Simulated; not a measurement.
Ta$_{2}$N:
```cif
data_N3Ta6
_chemical_formula_sum 'Ta6 N3'
_space_group_name_H-M_alt 'P 1'
_space_group_IT_number 1
_cell_length_a 5.26420
_cell_length_b 5.26420
_cell_length_c 4.91126
_cell_angle_alpha 90.000
_cell_angle_beta 90.000
_cell_angle_gamma 120.000
loop_
_space_group_symop_operation_xyz
  'x, y, z'
loop_
_atom_site_label
_atom_site_type_symbol
_atom_site_fract_x
_atom_site_fract_y
_atom_site_fract_z
_atom_site_occupancy
Ta1 Ta 0.66704 0.66704 0.75262 1
Ta2 Ta 0.33296 0.33296 0.24738 1
Ta3 Ta 0.33296 0.00000 0.75262 1
Ta4 Ta 0.66704 0.00000 0.24738 1
Ta5 Ta 0.00000 0.33296 0.75262 1
Ta6 Ta 0.00000 0.66704 0.24738 1
N1 N 0.66667 0.33333 0.50000 1
N2 N 0.33333 0.66667 0.50000 1
N3 N 0.00000 0.00000 0.00000 1
```

Relaxed with PBEsol.

**Question.** Decompose the optical modes at the zone centre into irreducible representations, and say which are infrared and Raman allowed.

**Answer.** Point group -3m: Γ_opt = 2A1g + A1u + 2A2g + 3A2u + 4Eg + 4Eu. Infrared: A2u, Eu. Raman: A1g, Eg.

**Question.** Assign frequencies (DFPT, PBEsol (plane waves, PAW)).

**Answer.** Eg 114, Eu 148, Eg 155, A2g 163, A2u 164, A1g 166, Eg 175, Eu 177, A1u 198, A1g 244, Eu 554, A2g 602, Eg 603, A2u 603, A2u 610, Eu 633 cm⁻¹.

Space group P-31m. The first step of the workflow began from a Materials Project structure, measured or hypothetical; the Crystallography Open Database copy checked does not list it. Its standing as an ambient phase is unchecked. The cell was relaxed with PBEsol under the symmetry of its start; whether a distortion lowers the energy is not shown. No spin polarisation was allowed. With an odd number of electrons in the cell and no spin polarisation, the count alone makes it a metal. As this level gives no gap, phonon frequencies hold no LO–TO term and depend on the k-mesh and smearing (Fermi–Dirac, 0.1 eV here). Scalar-relativistic: spin–orbit coupling is off unless named, which matters more the heavier the elements.

Potentials: the earlier of the program's two PAW sets. The files were generated under PBE; for other functionals the program regenerates the frozen cores, and for LDA and PBEsol the local potential too.
